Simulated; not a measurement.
Method: DFT PBE, scalar-relativistic, plane waves, PAW. Settings: cutoff 420 eV, Γ-centred meshes spaced at most about 0.3 Å⁻¹, and about 0.25 Å⁻¹ or finer for metals (2π included), Gaussian smearing. Collinear spin in cells that started with moments and kept them past the coarse steps, no spin elsewhere.

Each of these unrelaxed guesses is relaxed in cell and atoms within its symmetry. A guess keeps its type if space group and coordination stay and the shape of the cell changes little (axis ratios within about 15 %, angles within 6°); the volume may change.

1. Ru2Rh

```
CELL_PARAMETERS angstrom
3.82972 0.00000 0.00000
0.00000 3.82972 0.00000
0.00000 0.00000 2.52285
ATOMIC_POSITIONS crystal
Ru 0.00000 0.50000 0.50000
Ru 0.50000 0.00000 0.50000
Rh 0.00000 0.00000 0.00000
```

2. CuNiO2 (collinear spin from parallel moments)

```
CELL_PARAMETERS angstrom
2.83917 0.00000 0.00000
-1.41959 2.45879 0.00000
0.00000 0.00000 5.09892
ATOMIC_POSITIONS crystal
Cu 0.00000 0.00000 0.50000
Ni 0.00000 0.00000 0.00000
O 0.66667 0.33333 0.76293
O 0.33333 0.66667 0.23707
```

3. Al4NF

```
CELL_PARAMETERS angstrom
2.55087 -4.18436 0.00000
2.55087 4.18436 0.00000
0.00000 0.00000 3.98828
ATOMIC_POSITIONS crystal
Al 0.16943 0.83057 0.00000
Al 0.83057 0.16943 0.00000
Al 0.00000 0.50000 0.50000
Al 0.50000 0.00000 0.50000
N 0.00000 0.00000 0.50000
F 0.50000 0.50000 0.00000
```

4. Ge3S

```
CELL_PARAMETERS angstrom
4.23392 0.00000 0.00000
0.00000 4.23392 0.00000
0.00000 0.00000 4.23392
ATOMIC_POSITIONS crystal
Ge 0.00000 0.50000 0.50000
Ge 0.50000 0.00000 0.50000
Ge 0.50000 0.50000 0.00000
S 0.00000 0.00000 0.00000
```

Question: Which keep their type?

Answer: Guesses 1, 2 and 4 keep their type. 

```
guess  kept  start group  end group  V start (Å³/atom)  V end  b/a and c/a, end over start  nearest neighbours start  nearest neighbours end
    1   yes       P4/mmm     P4/mmm               12.3   17.0                   1.00, 0.91               Rh 10, Ru 6             Rh 10, Ru 6
    2   yes        P-3m1      P-3m1                8.9    9.5                   1.00, 0.98           Cu 6, Ni 6, O 6         Cu 6, Ni 6, O 6
    3    no         Cmmm       Cmmm               14.2   15.1                   0.78, 1.24         Al 7/8, F 14, N 8        Al 1/2, F 2, N 4
    4   yes        Pm-3m      Pm-3m               19.0   19.3                   1.00, 1.00               Ge 12, S 12             Ge 12, S 12
```

Neighbours count within 15 % of an atom's shortest distance; end groups are read at 0.02 Å (0.05 Å in metals).

In such compounds of Cu and Ni a zero gap at this level may well be an artefact, since no Hubbard U is applied. The magnetic state reached may not be the lowest. Cells relaxed within their symmetry can be saddle points.

In counts of neighbours, a slash parts the counts of unlike sites.

Timing: 4 of the runs behind this (PBE cell relaxation; inputs of 3 to 6 atoms) needed 91 s to 7.1 min of wall time each, on one thread of AMD EPYC (Zen 3) or Intel Xeon at 2.5 GHz (Skylake/Cascade Lake). Launch command: `dft run input.yaml --threads 1 --pin off --max-ram 2560MiB --backend cpu --events-out ev --progress --plain --runs-dir out`. The hosts were shared, so the times are rough. The program was a development build.
